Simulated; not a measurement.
Input:

KI:
```
CELL_PARAMETERS angstrom
      0.00000     3.50320     3.50320
      3.50320     0.00000     3.50320
      3.50320     3.50320     0.00000
ATOMIC_POSITIONS crystal
  K  0.00000 0.00000 0.00000
  I  0.50000 0.50000 0.50000
```

This is the PBEsol-relaxed structure.

All from the unnamed program at the PBEsol level (PAW), unless another level is named. Predict the Born charges (a third of the trace).

K +1.13, I -1.13 e.

Predict the electronic dielectric constant ε∞ (DFPT).

2.95.

Space group Fm-3m (rock salt). The PBEsol relaxation kept the symmetry of its start. Spin–orbit coupling is left out wherever it is not named.

Potentials: the later of the program's two PAW sets.
